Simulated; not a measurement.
Guessed and relaxed cells of AlCrO₃

The cell of AlCrO₃ is invented: random cell by space group and Wyckoff sites (P-62m, No. 189). The dimensions are guesses.

start.cif

```cif
data_structure
_symmetry_space_group_name_H-M 'P-62m'
_symmetry_Int_Tables_number 189
_cell_length_a 3.7518
_cell_length_b 3.7518
_cell_length_c 4.4695
_cell_angle_alpha 90.000
_cell_angle_beta 90.000
_cell_angle_gamma 120.000
_cell_volume 54.48
loop_
_atom_site_label
_atom_site_type_symbol
_atom_site_symmetry_multiplicity
_atom_site_Wyckoff_symbol
_atom_site_fract_x
_atom_site_fract_y
_atom_site_fract_z
_atom_site_occupancy
Al1 Al 1 b 0.00000 0.00000 0.50000 1
Cr1 Cr 1 a 0.00000 0.00000 0.00000 1
O1 O 3 g 0.48850 0.00000 0.50000 1
```

Theory: DFT PBE, scalar-relativistic, plane waves, PAW. Cutoff 420 eV, Gaussian smearing, Γ-centred meshes. Cell and atoms relax first on a coarse mesh and then on a finer one. In between, the cell is made exact in the group found at 0.06 Å. In metals the finer mesh still leaves noise of several meV/atom or more. The steps can't lower the symmetry of their start. Collinear spin, starting moments Cr 3.0 μB.

end.cif

```cif
data_structure
_symmetry_space_group_name_H-M 'P-62m'
_symmetry_Int_Tables_number 189
_cell_length_a 4.3050
_cell_length_b 4.3050
_cell_length_c 5.3277
_cell_angle_alpha 90.000
_cell_angle_beta 90.000
_cell_angle_gamma 120.000
_cell_volume 85.51
loop_
_atom_site_label
_atom_site_type_symbol
_atom_site_symmetry_multiplicity
_atom_site_Wyckoff_symbol
_atom_site_fract_x
_atom_site_fract_y
_atom_site_fract_z
_atom_site_occupancy
Al1 Al 1 b 0.00000 0.00000 0.50000 1
Cr1 Cr 1 a 0.00000 0.00000 0.00000 1
O1 O 3 g 0.41126 0.00000 0.50000 1
```

The symmetry stays P-62m (No. 189). The volume per atom grows by 56.9 %, from 10.9 to 17.1 Å³. The shortest distance goes from 1.83 Å (Al–O) to 1.77 Å (Al–O). The energy falls by about 0.68 eV/atom (the start's value is from the coarse mesh).

```yaml
Volume_per_atom: 17.1 Å³
Density: 2.5 g/cm³
Energy_over_the_elements: +0.30 eV/atom
Gap_on_the_12×12×8_mesh_of_the_5-atom_cell: 0 eV (a metal)
Net_moment_per_atom: 0.99 μB
Moment_by_site: Cr 4.2 μB
```

The zero of energy is the elements' standard structures at the same level (O₂ as a molecule); no fitted shifts are applied. A positive value: parting into the elements would lower its energy.

The last run used collinear spin and Gaussian smearing of 0.10 eV. Weakly bound directions are ill-defined at this level, which has no dispersion term. In such compounds of Cr a zero gap at this level may well be an artefact, since no Hubbard U is applied. The magnetic state reached may not be the lowest. A structure relaxed within its symmetry needn't be a true minimum. In all, the 3 runs took 5.3 min on 1 thread of Intel(R) Xeon(R) Platinum 8375C CPU @ 2.90GHz (Ice Lake), on a shared host.
